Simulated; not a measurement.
## How far is this BiBr3 from the hull?

Theory: DFT PBE, scalar-relativistic, plane waves, PAW. Settings: cutoff 420 eV, Γ-centred meshes spaced at most about 0.3 Å⁻¹, and about 0.25 Å⁻¹ or finer for metals (2π included), Gaussian smearing. No spin polarisation.

The zero of energy is the elements' standard structures at the same level; no fitted shifts are applied. The references include crystalline Br.

Temperature and zero-point effects are left out. No dispersion correction is applied, so the spacing and binding between layers, chains or molecules are poorly described (P4/mbm, C2/m), and this can change margins and order among such cells. These runs have no spin–orbit coupling, which can matter for Bi. The reference form of Br is held partly by dispersion forces, which this level lacks.

The competitors are the elements and 2 reference phases of this chemical system (from databases or known types: BiBr, BiBr3), relaxed at the same level; some compounds that the Crystallography Open Database lists (Bi6Br7) aren't among them, so the margin is a lower bound.

The candidate was reached from: Ti3Ag type (P4/mmm) distorted into a subgroup.

Space group P4/mbm (No. 127). a = 7.276 Å, b = 7.276 Å, c = 4.707 Å, α = 90.00°, β = 90.00°, γ = 90.00°
```tsv
atom	site	symmetry	x	y	z
Bi	2d	m.mm	0.0000	0.5000	0.0000
Br	4h	m.2m	0.1674	0.6674	0.5000
Br	2a	4/m..	0.5000	0.5000	0.0000
```

Question: Where does it stand against these competitors?

Answer: Not the lowest form: another structure of the same formula lies lower. Its formation energy is -0.302 eV/atom. The lowest competing phase at this composition is this:

| phase | space group | source | share of atoms | ΔE_f (eV/atom) |
| --- | --- | --- | --- | --- |
| BiBr3 | C2/m (No. 12) | COD | 1.0000 | -0.772 |

The candidate lies 0.47 eV/atom above this phase. Its margin to the true hull is at least that. The candidate matches no cell in the subsets of the Crystallography Open Database and the Materials Project at hand. The margin is far too high for a likely synthesis.
